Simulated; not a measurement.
# fluorite-structured CmCl2

Level of theory: DFT, LDA, scalar-relativistic, collinear spin; plane waves to 420 eV with PAW datasets, 8×8×8 k-mesh, Gaussian smearing of 0.05 eV; PAW files: the program's generated set soft_2.

```
CELL_PARAMETERS angstrom
0.00000 3.27302 3.27302
3.27302 0.00000 3.27302
3.27302 3.27302 0.00000
ATOMIC_POSITIONS crystal
Cm 0.00000 0.00000 0.00000
Cl 0.25000 0.25000 0.25000
Cl 0.75000 0.75000 0.75000
```

The start was a prototype's sites filled with these elements, not a measured cell.

Magnetic state: ferromagnetic, site spin moments Cm 6.10 μB.

Cell and atoms are those of this level's equilibrium.

The cell has space group Fm-3m (read at 0.01 Å). In it the stress is 0.00, 0.00, 0.00, 0.00, 0.00, 0.00 GPa and the largest force component 0.000 eV/Å. Each change below starts from this cell, without further relaxation. Stress is in GPa, positive in compression, in the order xx, yy, zz, yz, xz, xy; energies are counted from the cell above and are free energies with the smearing's entropy, which match forces and stress in a metal.

Task: What happens when atom 3 (Cl) is moved by 0.02 Å along y?

Result: The energy changes by 0.9 meV per cell, and the force on it along the shift is -0.094 eV/Å (−F/u = 4.71 eV/Å²). Stress: 0.00, 0.01, 0.00, 0.00, 0.25, 0.00.
| atom | Fx (eV/Å) | Fy | Fz |
| --- | --- | --- | --- |
| Cm1 | 0.000 | 0.043 | 0.000 |
| Cl2 | 0.000 | 0.051 | 0.000 |
| Cl3 | 0.000 | -0.094 | 0.000 |

Task: What stress follows from an engineering strain of 2 % in xx, atoms carried along?

Result: -1.82, -0.77, -0.77, 0.00, 0.00, 0.00 GPa; the energy changes by 8.2 meV per cell.
The change of the stress over the strain gives a clamped-atom stiffness of about 91 GPa for this component, a secant value that lies under the elastic constant in tension and over it in compression, by several per cent for each per cent of strain.
In a harmonic crystal the energy would rise by V(½Cε² − σ₀ε), with σ₀ the stress of the unstrained cell, = 8.0 meV, close to the run's value; the rest has the sign of the anharmonic part, which a secant stiffness overstates.

Semilocal functionals without a Hubbard U often give a metal, as here, for f-electron compounds that are insulators. For elements this heavy, spin–orbit coupling would shift levels and gaps; it isn't included here. Site moments are of spin, integrated over atomic spheres. No antiparallel order was tried.

The open shells may stand above their lowest state.

Timing: 3 timed runs behind this (inputs of 3 atoms) needed 13 to 19 s of wall time each, on 4 threads of Arm Neoverse N1. Launch command: `dft run input.yaml --threads 4 --pin off --max-ram 4096MiB --backend cpu --events-out ev --progress --plain --runs-dir out`. The hosts were shared with other jobs. The program was a development build.
